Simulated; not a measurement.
hypothetical BiB (zinc blende)

```
BiB
1.0
    0.00000     5.45563     5.45563
    2.72781     0.00000     2.72781
    2.72781     2.72781     0.00000
Bi B
2 2
Direct
  0.37500   0.75000   0.75000
  0.87500   0.75000   0.75000
  0.00000   0.00000   0.00000
  0.50000   0.00000   0.00000
```

The atoms are displaced by Q × the pattern below (from a DFPT mode at L = (0.5, 0.0, 0.0), largest move 1; Q in Å), at fixed cell. It is one choice among 2 degenerate patterns. (q is in reciprocal vectors of the primitive cell; the cell shown is doubled to hold the pattern.)

```tsv
atom	x	y	z
Bi1	-0.285	0.520	-0.805
Bi2	0.285	-0.520	0.805
B3	0.261	-0.475	0.736
B4	-0.261	0.475	-0.736
```

The numbers are results of PBEsol (plane waves to 420 eV, PAW, scalar-relativistic), not measurements. k mesh 5×10×10 (Γ-centred), Fermi-Dirac smearing 0.05 eV. Energies are smeared free energies. Compression counts positive. BiB was placed on the zincblende prototype; in this space group it isn't among the measured cells at hand, so it is a hypothetical phase, unless it forms under other conditions. BiB was relaxed with its symmetry unable to fall. Spin-orbit coupling is left out, though Bi is heavy. ΔE is measured from the undisplaced structure.

Task: Predict the ΔE (meV/cell) and P (GPa) at Q (Å) = -0.100, -0.033, -0.017, 0.067, 0.083.

Result: 
```
Q (Å)   ΔE (meV/cell)  P (GPa)
------  -------------  -------
-0.100           30.0    -0.07
-0.033            3.3    -0.01
-0.017            0.8     0.00
0.067            13.3    -0.03
0.083            20.8    -0.05
```

(A displaced cell: forces are minus the slopes of the energy, force constants its curvatures, and phonons follow from these.)
